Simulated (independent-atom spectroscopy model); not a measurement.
**X-ray reflectivity of ZrO₂ / MgO**

Calculated: specular X-ray reflectivity by Parratt recursion with Névot-Croce roughness and Henke factors; no beam divergence or background; θ is the grazing angle of incidence, not 2θ. Photon energy 10000 eV; layers from the top.

| layer | density (g/cm³) | thickness (nm) | roughness of its top (nm) |
| --- | --- | --- | --- |
| ZrO₂ | 5.62 | 3.61 | 0.53 |
| MgO | 3.58 | substrate | 0.48 |

| θ (°) | log₁₀ R |
| --- | --- |
| 0.1 | -0.01 |
| 0.15 | -0.02 |
| 0.2 | -0.03 |
| 0.25 | -0.70 |
| 0.3 | -1.11 |
| 0.35 | -1.39 |
| 0.4 | -1.63 |
| 0.45 | -1.84 |
| 0.5 | -2.04 |
| 0.55 | -2.23 |
| 0.6 | -2.43 |
| 0.65 | -2.64 |
| 0.7 | -2.84 |
| 0.75 | -3.06 |
| 0.8 | -3.29 |
| 0.85 | -3.53 |
| 0.9 | -3.77 |
| 0.95 | -4.00 |
| 1 | -4.20 |
| 1.05 | -4.33 |
| 1.1 | -4.39 |
| 1.15 | -4.42 |
| 1.2 | -4.44 |
| 1.25 | -4.46 |
| 1.3 | -4.49 |
| 1.35 | -4.54 |
| 1.4 | -4.61 |
| 1.45 | -4.69 |
| 1.5 | -4.80 |
| 1.55 | -4.92 |
| 1.6 | -5.05 |
| 1.65 | -5.21 |
| 1.7 | -5.39 |
| 1.75 | -5.58 |
| 1.8 | -5.80 |
| 1.85 | -6.04 |
| 1.9 | -6.29 |
| 1.95 | -6.52 |
| 2 | -6.69 |
| 2.05 | -6.76 |
| 2.1 | -6.76 |
| 2.15 | -6.74 |
| 2.2 | -6.73 |
| 2.25 | -6.74 |
| 2.3 | -6.78 |
| 2.35 | -6.84 |
| 2.4 | -6.92 |
| 2.45 | -7.02 |
| 2.5 | -7.14 |
| 2.55 | -7.28 |
| 2.6 | -7.45 |
| 2.65 | -7.63 |
| 2.7 | -7.85 |
| 2.75 | -8.09 |
| 2.8 | -8.38 |
| 2.85 | -8.71 |

The reflectivity stays below one half from 0.25° on. Away from its ends the grid shows 1 minimum deeper than 0.02 in log₁₀ R, and log₁₀ R is -8.7 at 2.85°.
